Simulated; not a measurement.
## Ta₃Ru: a phonon run with cutoff 350 eV

These are results of DFT PBEsol, scalar-relativistic, plane waves, PAW, not measurements.

Launched with:
```bash
dft run input.yaml --threads 1 --pin off --max-ram 3072MiB --backend cpu --events-out ev --progress --plain --runs-dir out
```

Input (bare energies are in eV):
```yaml
crystal:
  lattice:
    - [0.0, 3.1978615597, 3.1978615597]
    - [3.1978615597, 0.0, 3.1978615597]
    - [3.1978615597, 3.1978615597, 0.0]
  atoms:
    - { symbol: Ta, position: [0.25, 0.25, 0.25] }
    - { symbol: Ta, position: [0.75, 0.75, 0.75] }
    - { symbol: Ta, position: [0.5, 0.5, 0.5] }
    - { symbol: Ru, position: [0.0, 0.0, 0.0] }
basis:
  ecutwfc: 350
kpoints:
  mp_grid: { grid: [12, 12, 12] }
hamiltonian:
  xc: pbesol
scf:
  occupations: { method: fermi_dirac, width: 0.15 }
output:
  eigenvalues: true
phonons:
  method: dfpt
```

From the output:
```
--- Phonons (Γ-DFPT): 3 representative perturbations + reference, on 163 of 1728 k-points (Σ response iterations 9) ---
  k mesh reduced under 8 symmetry operations, with k and −k counted as one. Each operation leaves every solved displacement unchanged or reverses it
  ASR residual: 5.700e-4 → 0.000e0 eV/Å²; symmetrization residual: 9.953e-6 eV/Å²
  ASR residual per site (eV/Å²): 3.84e-4 3.84e-4 1.00e-4 5.70e-4
  Γ frequencies (cm⁻¹): 0.00 0.00 0.00 160.17 160.17 160.17 184.52 184.52 184.52 188.78 188.78 188.78
  non-analytic LO–TO correction: not included (Born effective charges unavailable; polar crystals: no LO–TO splitting at Γ)
```

Time: 43 s on 1 thread of AMD EPYC 9R45 96-Core Processor (Zen 5) (shared host), peak memory 1.2 GiB.

Beside the reference run (Settings: 420 eV plane-wave cutoff, Γ-centred 12×12×12 mesh, Fermi-Dirac smearing of 0.15 eV. No spin polarisation. Phonons by linear response, acoustic sum rule imposed.), the optical modes at Γ (cm⁻¹, by rank, those that always equal the one before left out, no LO field; i marks imaginary):
```csv
setting,mode 1,mode 4,mode 7
reference run,160,184,189
cutoff 350 eV,160,185,189
```

In a metal, frequencies and elastic constants depend on the k mesh and the smearing, soft modes and shear constants most. Spin–orbit coupling is left out, which can shift energies with elements as heavy as these.